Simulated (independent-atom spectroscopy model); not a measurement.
# X-ray reflectivity of Sc / Si

Calculated: specular X-ray reflectivity by Parratt recursion with Névot-Croce roughness and Henke factors; no beam divergence or background; θ is the grazing angle of incidence, not 2θ. Photon energy 10000 eV; layers from the top.

```tsv
layer	density (g/cm³)	thickness (nm)	roughness of its top (nm)
Sc	2.81	3.59	0.12
Si	2.33	substrate	0.14
```

(θ (°), log₁₀ R): (0.100, -0.02), (0.150, -0.04), (0.200, -0.83), (0.250, -1.44), (0.300, -1.82), (0.350, -2.10), (0.400, -2.33), (0.450, -2.53), (0.500, -2.71), (0.550, -2.88), (0.600, -3.05), (0.650, -3.21), (0.700, -3.36), (0.750, -3.52), (0.800, -3.67), (0.850, -3.81), (0.900, -3.95), (0.950, -4.08), (1.000, -4.19), (1.050, -4.29), (1.100, -4.36), (1.150, -4.42), (1.200, -4.47), (1.250, -4.51), (1.300, -4.54), (1.350, -4.58), (1.400, -4.62), (1.450, -4.67), (1.500, -4.72), (1.550, -4.78), (1.600, -4.84), (1.650, -4.92), (1.700, -4.99), (1.750, -5.08), (1.800, -5.16), (1.850, -5.25), (1.900, -5.33), (1.950, -5.41), (2.000, -5.47), (2.050, -5.52), (2.100, -5.55), (2.150, -5.57), (2.200, -5.58), (2.250, -5.59), (2.300, -5.60), (2.350, -5.62), (2.400, -5.63), (2.450, -5.66), (2.500, -5.69), (2.550, -5.73)

The reflectivity stays below one half from 0.2° on. Away from its ends the grid shows no minima deeper than 0.02 in log₁₀ R, and log₁₀ R is -5.7 at 2.55°.
